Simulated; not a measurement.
Polymorphs of Ag, each relaxed with PBEsol in a plane-wave PAW code:

A: bcc (W type) (Im-3m), a = 3.226 Å, b = 3.226 Å, c = 3.226 Å, α = 90.00°, β = 90.00°, γ = 90.00°

B: C15 Laves type (MgCu₂ sites, all filled with Ag; 6 atoms per primitive cell) (Fd-3m), a = b = c = 7.5427 Å, α = β = γ = 90.00°

C: A15 (β-W type) (Pm-3n), a = b = c = 5.1625 Å, α = β = γ = 90.00°

D: Zr₄Al₃ type (all sites filled with Ag; 7 atoms per cell) (P6/mmm), a = b = 5.264 Å, c = 5.139 Å, α = β = 90.00°, γ = 120.00°

E: simple hexagonal (P6/mmm), a = 2.7804 Å, b = 2.7804 Å, c = 2.7048 Å, α = 90.00°, β = 90.00°, γ = 120.00°

F: fcc (Cu type) (Fm-3m), a = 4.053 Å, b = 4.053 Å, c = 4.053 Å, α = 90.00°, β = 90.00°, γ = 90.00°

**Question.** Order them by energy per atom at 0 K (lowest first) at the level PBEsol.

**Answer.** F (+0 meV/atom), A (+40 meV/atom), C (+108 meV/atom), D (+153 meV/atom), B (+179 meV/atom), E (+218 meV/atom)

Typed or built starts, not in the databases checked: B; C; D; E. Not the usual ambient phase: A; B; C; D; E. Unstable at this level: A; B; C; D; E. All cells were relaxed under the symmetry of their starts (and spin orders); stability against distortions was not tested throughout. Named crystals with no word on spin ran without spin polarisation. Scalar-relativistic: spin–orbit coupling is off unless named, which matters more the heavier the elements.

Energies hold the estimated change up to a 700 eV cutoff; steps of a few meV lie near the error of the meshes.

Potentials: the earlier of the program's two PAW sets. The files were generated under PBE; for other functionals the program regenerates the frozen cores, and for LDA and PBEsol the local potential too.
